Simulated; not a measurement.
**Heat capacity near absolute zero**

A cold calorimeter or bolometer resolves small energies when its absorber holds little heat, and in an insulator that falls as (T/Θ)³.

The reference row is Si. A cube of 5 mm edge at 2 K; all rows have a gap at this level.

**Data**

Computed with a plane-wave PAW program. Debye temperature: r²SCAN, elastic tensor, Hill average; volume per atom, density: r²SCAN, relaxed cell.

Model: C per volume = 1944 J/(K·mol)(T/Θ)³/(0.6022 V) = 3228 (T/Θ)³/V; thermodynamic noise = √(k_B T² C_total); relative noise = noise/noise_ref.

| crystal | Debye temperature (K) | V (Å³/atom) | density (g/cm³) | C (J/K per cm³) | noise (eV) | noise (relative) |
|---|---|---|---|---|---|---|
| Si (diamond type), reference | 659 | 20.17 | 2.31 | 4.474e-6 | 34690 | 1.00 |
| CuI (zinc blende) | 183 | 27.31 | 5.79 | 1.543e-4 | 203700 | 5.9 |
| MgSe (rock salt) | 401 | 20.48 | 4.19 | 1.956e-5 | 72530 | 2.1 |
| BaHI (P4/nmm, tP6) | 190 | 29.28 | 5.01 | 1.286e-4 | 186000 | 5.4 |
| CsI (CsCl type) | 117 | 49.01 | 4.40 | 3.290e-4 | 297500 | 8.6 |
| CsGeI3 (R3m, hR5) | 114 | 44.23 | 4.40 | 3.941e-4 | 325600 | 9.4 |
| NaI (rock salt) | 169 | 33.71 | 3.69 | 1.587e-4 | 206600 | 6.0 |
| KI (rock salt) | 137 | 44.58 | 3.09 | 2.253e-4 | 246200 | 7.1 |

Runs started from generated or typed cells of the structure named: Si; CuI; MgSe. Whether these are the forms stable at ambient conditions was not checked: BaHI (P4/nmm, tP6); CsGeI3 (R3m, hR5). Spin–orbit coupling is left out unless named.

**Worked example**

The steps for BaHI (P4/nmm, tP6):

- C = 3228 × (2/190)³/29.28 = 1.286e-4 J/K per cm³
- noise: 2 × √(1.3806×10⁻²³ × 1.286e-4 × 0.125)/1.602×10⁻¹⁹ = 186000 eV
- relative noise: 186000/34690 = 5.4

**Result**

Ranking by relative noise, lowest first: Si (1.00 ± 0.060), MgSe (2.1 ± 0.13), BaHI (P4/nmm, tP6) (5.4 ± 0.32), CuI (5.9 ± 0.35) ≈ NaI (6.0 ± 0.36), KI (7.1 ± 0.43), CsI (8.6 ± 0.52), CsGeI3 (R3m, hR5) (9.4 ± 0.57). The ± follows from allowances picked for this note (Debye temperature 4 %, volume per atom 1 %), carried to first order and added in quadrature, each row's own inputs moving alone; ≈ joins neighbours closer than their two ± added in quadrature. At the edge of that rule, so that a last digit could turn the call: BaHI (P4/nmm, tP6) and CuI; CsGeI3 (R3m, hR5) and CsI. 0 of the 7 others clearly beat the reference on this figure.

Wanted are low relative noise and high density; no other row betters these on both counts: Si (1.00, 2.31); MgSe (2.1, 4.19); BaHI (P4/nmm, tP6) (5.4, 5.01); CuI (5.9, 5.79). The reference is on the front.

The usual expectation is that Debye temperature falls with density (dense absorbers stop radiation well, but heavy atoms slow sound and lower Θ). These rows show no such trend (rank correlation −0.23 over 8 rows).

**Caveats**

Θ comes from averaged elastic constants. Free carriers, two-level defects, nuclear spins and metal films add heat capacity that the Debye law lacks. Where several phases of a formula are at hand, those over 0.1 eV/atom above the lowest were not drawn (by r²SCAN where it compared them, else by the largest value; a layered or molecular lowest phase counts only with a dispersion term); other phases could lie lower still. Rows were sampled with a lean to familiar crystals, related or not, whatever their agreement with measurement; tables with many equal figures were not kept. Limits of the draw: gap over 1 eV but for Si, Ge and GaAs, no magnets; for moduli and speeds, an anisotropy index under 2.5, no layered crystals; no unfamiliar magnets, and cubic perovskites only if shown or known to be stable. As a rule kept out of such tables: 4f compounds, open-shell compounds run without a Hubbard term, cells found unstable in the tests at hand, cells close to a higher symmetry, and runs set to a pressure or over 12 % in volume from the crystal's fullest run.
